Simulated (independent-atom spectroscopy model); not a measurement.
Simulated survey. Each area is atoms × Dirac-Hartree-Slater cross section × dipole angular factor (unpolarised light) × TPP-2M mean free path, with flat transmission and tabulated elemental binding energies, so there are no chemical shifts. The TPP-2M gap parameter is set to 0, which shortens the paths if the solid is an insulator. Listed are full shells bound by more than 14 eV, with kinetic energy above 150 eV and area above 1 % of the strongest (a doublet is listed only if both partners pass the cuts on binding and kinetic energy, and then whole if its stronger partner passes 1 %); Auger lines and the 2s levels of N, O and F are left out, and shallow levels are bands in real solids. Conditions: photon energy 1486.7 eV, 45° between source and analyser; density 7.916 g/cm³.

Question: Which composition gives this spectrum?

```tsv
binding energy (eV)	relative intensity
20.0	4.9
36.0	1.6
88.6	21.3
91.4	11.1
139.8	10.8
142.6	59.0
271.0	19.5
286.0	8.7
378.6	6.8
1021.8	99.6
1044.9	49.9
1189.6	100.0
1196.2	21.1
1221.9	65.7
```

In this model the signal per atom, relative to the largest, is 1.00 for the peak at 1189.6, 0.498 for the peak at 1021.8.

A. GdZn₂
B. Gd₂Zn₁₇
C. Gd₆Zn₂₃
D. Gd₃Zn₁₁

Answer: A. Assignments: 20.0 Gd 5p, 36.0 Gd 5s, 88.6 Zn 3p3/2, 91.4 Zn 3p1/2, 139.8 Zn 3s, 142.6 Gd 4d, 271.0 Gd 4p3/2, 286.0 Gd 4p1/2, 378.6 Gd 4s, 1021.8 Zn 2p3/2, 1044.9 Zn 2p1/2, 1189.6 Gd 3d5/2, 1196.2 Zn 2s, 1221.9 Gd 3d3/2. Intensity over signal per atom gives Gd 100.0/1.00 ≈ 100, Zn 99.6/0.498 ≈ 200, in the ratio 1 : 2.
